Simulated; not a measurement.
## rocksalt-structured PmSb

Method: PBE+U (U_eff = 6 eV on Pm 4f), scalar-relativistic; collinear spin; PAW, 600 eV, Γ-centred 8×8×4 mesh, 0.05 eV Gaussian smearing; PAW files: the program's generated set soft_2.

```
CELL_PARAMETERS angstrom
0.00000 3.17868 3.17868
3.17868 0.00000 3.17868
6.35737 6.35737 0.00000
ATOMIC_POSITIONS crystal
Pm 0.50000 0.50000 0.25000
Sb 0.00000 0.00000 0.00000
Pm 0.50000 0.50000 0.75000
Sb 0.00000 0.00000 0.50000
```

The cell was built from a prototype; rock salt is the usual structure of such lanthanide and actinide compounds.

Magnetic state: antiferromagnetic, site spin moments Pm 4.08, -4.08 μB.

Question: Which orbitals carry the states at the Fermi level, and how many states are there?

Answer: Within 0.1 eV of it: Pm 5d 46 %, Sb 5p 36 %, Pm 4f 17 % (shares among the projected shells; no valence p shell of Pm is among them). The density of states at the Fermi level is about 0.52 states/eV per cell, averaged over 0.3 eV.

Density of states (tetrahedra, averaged over 0.3 eV; states/eV per cell of 4 atoms; energy in eV from the Fermi level; projections on Löwdin-orthogonalised atomic orbitals, summed over sites):

```tsv
E	total	Pm 4f up	Pm 4f down	Sb 5p	Pm 5d up	Pm 5d down
-6.70	0.0	0.0	0.0	0.0	0.0	0.0
-6.40	26.7	13.2	13.2	0.0	0.0	0.0
-6.10	0.0	0.0	0.0	0.0	0.0	0.0
-5.80	0.0	0.0	0.0	0.0	0.0	0.0
-5.50	0.0	0.0	0.0	0.0	0.0	0.0
-5.20	0.0	0.0	0.0	0.0	0.0	0.0
-4.90	0.0	0.0	0.0	0.0	0.0	0.0
-4.60	0.0	0.0	0.0	0.0	0.0	0.0
-4.30	0.0	0.0	0.0	0.0	0.0	0.0
-4.00	0.0	0.0	0.0	0.0	0.0	0.0
-3.70	0.3	0.0	0.0	0.2	0.1	0.1
-3.40	1.2	0.0	0.0	0.6	0.2	0.2
-3.10	2.9	0.0	0.0	1.5	0.4	0.4
-2.80	3.2	0.0	0.0	1.8	0.4	0.4
-2.50	3.1	0.0	0.0	1.9	0.3	0.3
-2.20	1.7	0.0	0.0	1.2	0.2	0.2
-1.90	6.1	0.0	0.0	3.6	1.1	1.1
-1.60	9.2	0.0	0.0	5.1	1.9	1.9
-1.30	4.9	0.0	0.0	2.7	1.0	1.0
-1.00	3.8	0.1	0.1	2.2	0.7	0.7
-0.70	2.4	0.1	0.1	1.4	0.4	0.4
-0.40	0.9	0.0	0.0	0.5	0.1	0.1
-0.10	0.5	0.0	0.0	0.2	0.1	0.1
0.20	0.8	0.1	0.1	0.2	0.2	0.2
0.50	19.3	9.0	9.0	0.3	0.5	0.5
0.80	2.3	0.5	0.5	0.3	0.4	0.4
1.10	2.3	0.1	0.1	0.3	0.8	0.8
1.40	2.2	0.1	0.1	0.3	0.8	0.8
1.70	2.9	0.2	0.2	0.3	1.1	1.1
2.00	5.0	0.7	0.7	0.3	1.4	1.4
2.30	20.1	8.0	8.0	0.3	1.7	1.7
2.60	7.3	1.0	1.0	0.5	2.1	2.1
2.90	10.1	1.6	1.6	0.5	2.8	2.8
3.20	28.0	10.6	10.6	0.7	2.5	2.5
3.50	7.1	0.6	0.6	0.7	2.0	2.0
3.80	6.5	0.2	0.2	0.9	2.2	2.2
4.10	4.2	0.1	0.1	0.8	1.1	1.1
4.40	4.3	0.0	0.0	0.9	0.9	0.9
4.70	4.1	0.0	0.0	0.8	0.8	0.8
5.00	3.8	0.0	0.0	0.6	0.7	0.7
5.30	2.8	0.0	0.0	0.5	0.4	0.4
5.60	1.7	0.0	0.0	0.4	0.2	0.2
5.90	1.9	0.0	0.0	0.4	0.2	0.2
```

Formal charges Pm³⁺, Sb³⁻ leave Pm³⁺ with an open 4f⁴ shell. The run still finds no gap: within 0.1 eV of the Fermi level the projected states are 46 % Pm 5d, 36 % Sb 5p, 17 % Pm 4f. Apart from the f shell, rare-earth antimonides and bismuthides of this kind are mostly semimetals, since the Pm 5d band overlaps the anion's p band.

Hund's first rule gives Pm³⁺ with 4 f electrons 4 unpaired spins, a spin moment of 4 μB; the run has 4.08 μB on Pm (atomic spheres) and 4.07 f electrons on orthogonalised orbitals. The moment is close to the ion's, so in this run the shell is localised and nearly fully polarised. Without spin–orbit coupling the orbital moment, which opposes the spin in such a shell (free ion: L = 6 beside 2S = 4), is missing, so this isn't the moment that neutrons would see.

Open d and f shells can converge to several self-consistent states; this is the one that the run reached. For elements this heavy, spin–orbit coupling would shift levels and gaps; it isn't included here. Site moments are of spin, integrated over atomic spheres.

The state of the open shells isn't shown to be the lowest, and forces and pressures are less sure for it.

The PBE+U single point behind this (4 atoms in its input) took 2.2 min of wall time on 2 threads of Arm Neoverse V2, with a peak memory of 2.3 GiB. Launch command: `dft run input.yaml --threads 2 --pin off --max-ram 2662MiB --backend cpu --events-out ev --progress --plain --runs-dir out`. The host was shared with other jobs. The program was a development build.
